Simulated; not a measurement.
An unnamed-code run. Input:

Unnamed-code input:
```yaml
crystal:
  lattice:
    - [-3.6355164227, 3.6376602478, 2.7930534138]
    - [3.6355164227, -3.6376602478, 2.7930534138]
    - [3.6355164227, 3.6376602478, -2.7930534138]
  atoms:
    - { symbol: Pb, position: [0.1593827483, 0.159358448, 0.3187411963] }
    - { symbol: Pb, position: [0.8406172517, 0.840641552, 0.6812588037] }
    - { symbol: Pb, position: [0.3406172517, 0.659358448, 0.9999756996] }
    - { symbol: Pb, position: [0.6593827483, 0.340641552, 0.0000243004] }
    - { symbol: Au, position: [0.75, 0.25, 0.5] }
    - { symbol: Au, position: [0.25, 0.75, 0.5] }
kpoints:
  mp_grid: { grid: [9, 9, 9] }
basis: { xc_grid: 2 }
hamiltonian:
  xc: lda
  pseudopotentials: { kind: paw }
scf:
  occupations: { method: gaussian, width: 0.1 }
relax:
  f_tol: 0.002
  max_steps: 60
  cell: { stress_tol: 0.008 }
output: { eigenvalues: true }
```

Output (shortened):

```
Relaxation: its limit of steps is 60 (relax.max_steps)
Pseudopotentials: kind: paw
Pseudopotential: Pb, paw, valence charge 14
Pseudopotential: Au, paw, valence charge 19
Functional definition: SPW92
Crystal: 6 atoms, lattice volume = 147.750 Å³
Basis set: ecut = 420 eV, 2873 PW (Γ), exchange–correlation on 80×80×80 points (8 copies of the dense FFT grid, shifted against one another)
Bands: 57, of which v1, the nominal top of the filled ones, is band 47 counted from 1 (46 counted from 0)
Symmetry: 8 space group operations
Space group: Ibam (ITA 72), of the structure as read, at distance tolerance 5.3e-5 Å
k-points: 125 of 729
PAW frozen core: Pb, regenerated for the run's functional, and the local potential with it
PAW frozen core: Au, regenerated for the run's functional, and the local potential with it
Initial wavefunctions: pseudopotential atomic-orbital guess
Eigensolver: davidson
Functional: x = slater, c = lda
all-band conjugate gradients solve this SCF's bands
SCF 1 converged in 7 iterations: F = -72139.791522 eV  dr2 = 2.59e-8
relax step   1: F+E_penalty+E_count = -72139.79152203 eV  Δ(F+E_penalty+E_count) = +0.000e0 eV  max|allowed force component| = 9.046e-3 eV/Å  Δτ_max = 0.0000 Å  P = -0.085 GPa  Ω = 147.750 Å³  (7 SCF iters, dr2 threshold 1.00e-7 eV, accepted)
density extrapolation: transplant  |δρ|_rms = 2.516e-2 e/Å³  SAD shift = 8.079e-3 e/Å³
Crystal: 6 atoms, lattice volume = 147.362 Å³
Initial density: handed on by an earlier stage of this run
Initial wavefunctions: those handed on with the density
SCF 2 converged in 5 iterations: F = -72139.792472 eV  dr2 = 5.08e-8
relax step   2: F+E_penalty+E_count = -72139.79247156 eV  Δ(F+E_penalty+E_count) = -9.495e-4 eV  max|allowed force component| = 1.027e-2 eV/Å  Δτ_max = 0.0036 Å  P = +0.061 GPa  Ω = 147.362 Å³  energy of the carried Pulay correction = +5.989e-5 eV  (5 SCF …
density extrapolation: transplant  |δρ|_rms = 2.518e-2 e/Å³  SAD shift = 5.747e-3 e/Å³
Crystal: 6 atoms, lattice volume = 147.530 Å³
Basis set: ecut = 420 eV, 2913 PW (Γ), exchange–correlation on 80×80×80 points (8 copies of the dense FFT grid, shifted against one another)
SCF 3 converged in 5 iterations: F = -72139.792741 eV  dr2 = 2.45e-8
relax step   3: F+E_penalty+E_count = -72139.79274138 eV  Δ(F+E_penalty+E_count) = -2.698e-4 eV  max|allowed force component| = 3.649e-3 eV/Å  Δτ_max = 0.0028 Å  P = -0.026 GPa  Ω = 147.530 Å³  energy of the carried Pulay correction = +3.395e-5 eV  (5 SCF …
density extrapolation: transplant  |δρ|_rms = 2.513e-2 e/Å³  SAD shift = 2.747e-3 e/Å³
Crystal: 6 atoms, lattice volume = 147.424 Å³
Basis set: ecut = 420 eV, 2889 PW (Γ), exchange–correlation on 80×80×80 points (8 copies of the dense FFT grid, shifted against one another)
SCF 4 converged in 5 iterations: F = -72139.792758 eV  dr2 = 1.84e-9
relax step   4: F+E_penalty+E_count = -72139.79275808 eV  Δ(F+E_penalty+E_count) = -1.670e-5 eV  max|allowed force component| = 3.363e-3 eV/Å  Δτ_max = 0.0015 Å  P = +0.040 GPa  Ω = 147.424 Å³  energy of the carried Pulay correction = +5.043e-5 eV  (5 SCF …
density extrapolation: transplant  |δρ|_rms = 2.514e-2 e/Å³  SAD shift = 1.190e-3 e/Å³
Crystal: 6 atoms, lattice volume = 147.489 Å³
SCF 5 converged in 5 iterations: F = -72139.792762 eV  dr2 = 8.52e-10
relax step   5: F+E_penalty+E_count = -72139.79276199 eV  Δ(F+E_penalty+E_count) = -3.912e-6 eV  max|allowed force component| = 1.865e-5 eV/Å  Δτ_max = 0.0007 Å  P =  0.000 GPa  Ω = 147.489 Å³  energy of the carried Pulay correction = +4.025e-5 eV  (5 SCF …
Crystal: 6 atoms, lattice volume = 147.489 Å³
Initial wavefunctions: pseudopotential atomic-orbital guess (no wavefunctions were taken with the density)
SCF 6 converged in 5 iterations: F = -72139.792735 eV  dr2 = 1.12e-12
relax step   6: F+E_penalty+E_count = -72139.79273496 eV  Δ(F+E_penalty+E_count) = +2.703e-5 eV  max|allowed force component| = 2.057e-5 eV/Å  Δτ_max = 0.0000 Å  P =  0.000 GPa  Ω = 147.489 Å³  stress off target by 1.64e-3 GPa  SCF on the basis re-selected at …
SCF converged after 5 iterations
Stability not checked: this state was not tested for a lower state beside it, because too few of the mixer's solves of this state at the end of the SCF gave a …
Free energy (F): -72139.792735 eV
Harris-Foulkes:  -72139.792735 eV  (|F-HF|=1.46e-11)
Internal energy: -72139.785990 eV  (E = F + TS)
E sigma→0 (E₀):  -72139.789363 eV
Entropy (-TS):   -0.006745 eV (-1.124 meV/atom)
Fermi energy:    13.674239 eV
--- Per-component energies (eV) ---
  E_band       = -689.081927
  E_kinetic    = 2374.262458
  E_local      = -8844.469275  (includes V_loc(G=0)·N_el)
  E_nonlocal   = 1575.440517
  E_hartree    = 3687.990033
  E_xc         = -1333.733967
  E_vxc        = -1088.997956  (∫ρ·V_xc dr)
  E_paw        = -59256.966728  (= ΣΔE_a)
  E_vpaw       = -2081.300465  (= ΣTr[D̂ρ^β])
  E_aug_tail   = 0.002732  (compensation charges beyond the density's cutoff)
  E_ewald      = -10343.046340
  E_core_change = 0.734581  (= ΣΔE_core)
  E_smearing   = -0.006745  (= −TS)
  E_closure    = 0.000000  (closes the sum)
  Σ components = -72139.792735   (vs F -72139.792735, Δ=0.00e0)
--- Forces (eV/Å), atoms counted from 1 ---
  atom   1  Pb    -0.00000606    -0.00002057     0.00000000
  atom   2  Pb     0.00000606     0.00002057     0.00000000
  atom   3  Pb    -0.00000606     0.00002057     0.00000000
  atom   4  Pb     0.00000606    -0.00002057     0.00000000
  atom   5  Au     0.00000000     0.00000000     0.00000000
  atom   6  Au     0.00000000     0.00000000     0.00000000
  max |Σ_I F_I| component: 2.43e-17 eV/Å
--- Stress (GPa, compression-positive) ---
        0.000204       0.000000       0.000000
        0.000000      -0.001642       0.000000
        0.000000       0.000000       0.000873
  P = ⅓ Tr σ = -0.0002 GPa (-0.002 kbar)
  The stress holds the Pulay correction. Without it, at fixed plane waves, as pw.x and ABINIT print it: P = -0.0249 GPa
  The stress includes an estimate of the error left by incomplete SCF convergence (largest component 0.0000 GPa).
--- Band table (eV; the first three rows and the last of 125) ---
  k-point 0: bands = ["-92.3533", "-92.3473", "-43.7519", "-43.6684", "-43.6684", "-43.6544", "-43.6544", "-43.5943", "-3.3778", "-3.3336", "-3.3130", "-3.3130", "-3.2924", "-3.2865", "-3.2865", "-3.2625", "-3.2579", "-3.2372", "-3.1834", "-3.1581", …
  k-point 1: bands = ["-92.3533", "-92.3473", "-43.7519", "-43.6684", "-43.6684", "-43.6544", "-43.6544", "-43.5943", "-3.3723", "-3.3583", "-3.3153", "-3.3082", "-3.3053", "-3.2878", "-3.2764", "-3.2606", "-3.2445", "-3.2325", "-3.1873", "-3.1760", …
  k-point 2: bands = ["-92.3533", "-92.3473", "-43.7519", "-43.6684", "-43.6684", "-43.6544", "-43.6544", "-43.5943", "-3.3841", "-3.3567", "-3.3504", "-3.3043", "-3.2968", "-3.2909", "-3.2871", "-3.2495", "-3.2319", "-3.2089", "-3.2002", "-3.1930", …
  k-point 124: bands = ["-92.3533", "-92.3473", "-43.7519", "-43.6684", "-43.6684", "-43.6544", "-43.6544", "-43.5943", "-3.4305", "-3.3890", "-3.3787", "-3.3048", "-3.2813", "-3.2737", "-3.2646", "-3.2613", "-3.2299", "-3.2299", "-3.2282", "-3.1969", …
  band table: 57 of 57 bands, residual norms ≤ 1.0e-3 eV
--- Relaxed structure (5 steps of the walk, 5 accepted, 1 SCFs on fresh bases) ---
  F+E_penalty+E_count = -72139.79273496 eV   max|allowed force component| = 2.057e-5 eV/Å   (the final SCF, on the basis selected at the relaxed cell)
to start a new deck from the relaxed geometry:
  cell:  # Å, volume = 147.4895 Å³
    - [-3.6227065592995515, 3.623012333829873, 2.8092999520228994]
    - [3.6227065592995515, -3.623012333829873, 2.8092999520228994]
    - [3.6227065592995515, 3.623012333829873, -2.8092999520228994]
  atoms:
    - { symbol: Pb, position: [0.15937918797512698, 0.15937181330860983, 0.3187510012837369] }
    - { symbol: Pb, position: [0.840620812024873, 0.8406281866913901, 0.6812489987162631] }
    - { symbol: Pb, position: [0.34062081202487304, 0.6593718133086099, 0.999992625333483] }
    - { symbol: Pb, position: [0.659379187975127, 0.3406281866913901, 7.374666517123707e-6] }
    - { symbol: Au, position: [0.75, 0.25000000000000006, 0.5] }
    - { symbol: Au, position: [0.24999999999999997, 0.75, 0.4999999999999999] }
```

Cost: very roughly 7 core-minutes on shared cores.

Space group I4/mcm (tetragonal) at a looser tolerance; the start is very slightly off tetragonal, so the run found and held only the orthorhombic subgroup Ibam. The workflow started from a Materials Project entry (that database holds measured and hypothetical structures alike); the Crystallography Open Database files this formula in space group No. 140, but the cells were not matched. Whether it is the stable phase at ambient conditions was not checked. The Ibam symmetry was held in the LDA relaxation; its stability against distortions is not shown here. Scalar-relativistic: spin–orbit coupling is off unless named, which matters more the heavier the elements.

Potentials: the later of the program's two PAW sets.

The unnamed code is a plane-wave DFT program.
